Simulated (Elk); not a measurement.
SmAu (Pm-3m): Fourier components of the computed spin density

```yaml
crystal:
  lattice:
    - [3.62100, 0.00000, 0.00000]
    - [0.00000, 3.62100, 0.00000]
    - [0.00000, 0.00000, 3.62100]
  atoms:
    - { symbol: Sm, position: [0.50000, 0.50000, 0.50000] }
    - { symbol: Au, position: [0.00000, 0.00000, 0.00000] }
```

The geometry is a structure as deposited in COD, held fixed and not relaxed.

Settings: LDA, 8×8×8 k mesh, Fermi–Dirac smearing of 0.05 eV. Elk is version 11.2.3 with local patches, all-electron APW+lo. Site moments are integrated in spheres about the atoms. Seed fields start moments on Sm1↑.

Site moments (μB): Sm1 5.71, Au2 0.05. Cell moment 6.02 μB.

F_M is the Fourier component of the spin density over the cell (no orbital part, no thermal factor), F_c that of the electron density; indices refer to the reciprocal vectors of the cell shown.

```csv
h k l,equivalent reflections,sin θ/λ (1/Å),size of F_M (μB/cell),size of F_c (e/cell)
0 0 0,1,0.000,6.015,141.00
-1 0 0,6,0.138,4.859,17.32
0 -1 1,12,0.195,4.133,118.31
-1 -1 1,8,0.239,3.611,15.84
-2 0 0,6,0.276,3.172,106.46
1 0 2,24,0.309,2.811,15.15
1 1 2,24,0.338,2.501,98.35
0 -2 2,12,0.391,?,92.13
-1 -2 2,24,0.414,1.794,14.00
0 -3 0,6,0.414,1.785,14.01
-3 0 1,24,0.437,1.626,87.11
-3 -1 -1,24,0.458,1.458,13.50
2 -2 2,8,0.478,?,82.94
2 3 0,24,0.498,1.207,13.03
-1 2 3,48,0.517,1.089,79.39
0 4 0,6,0.552,0.900,76.28
-2 2 3,24,0.569,0.809,12.31
4 0 1,24,0.569,0.812,12.30
-4 -1 1,24,0.586,0.749,73.53
3 3 0,12,0.586,0.761,73.54
3 3 1,24,0.602,0.686,11.97
-2 -4 0,24,0.618,0.629,71.07
-2 -4 1,48,0.633,0.566,11.69
2 -3 3,24,0.648,0.491,68.79
2 -4 -2,24,0.676,?,66.75
-3 -4 0,24,0.690,0.403,11.15
-5 0 0,6,0.690,0.370,11.18
3 -4 -1,48,0.704,0.353,64.87
-5 0 1,24,0.704,0.347,64.87
-1 -1 -5,24,0.718,0.308,10.94
3 -3 3,8,0.718,0.288,10.96
2 -4 3,48,0.744,0.243,10.72
0 2 5,24,0.744,0.258,10.70
```

Question: Give the missing entry: row "2 -2 2", column "size of F_M (μB/cell)".

Answer: 1.310.

Question: Give the missing entry: row "0 -2 2", column "size of F_M (μB/cell)".

Answer: 2.010.

Question: What belongs in the row "2 -4 -2", column "size of F_M (μB/cell)"?

Answer: 0.412.

Question: One atom carries nearly all of the moment. What form factor |F_M|/|F_M(000)| does (-1 -1 1) give?

Answer: 0.60 at sin θ/λ = 0.239 1/Å.

Elk makes no search for lower states. Without U a semilocal functional puts the f levels too near the Fermi level, which can change moments and the order of magnetic states; site and cell moments are spin moments. Spin–orbit coupling is left out although heavy atoms are present. With open f shells a run can end in a state that isn't the lowest. The state reached may lie above the lowest one, so it isn't offered as the ground state. The magnetic state is the one that this cell and start allow. It needn't be the compound's measured order, which may need a larger cell or be absent.

Time and hardware: the Elk run behind this (2 atoms in its input) needed 33 s of wall time on 2 threads of AMD EPYC 7R43 (Zen 3). Launch command: `OMP_NUM_THREADS=2 elk`. The host was shared, so the time is rough.
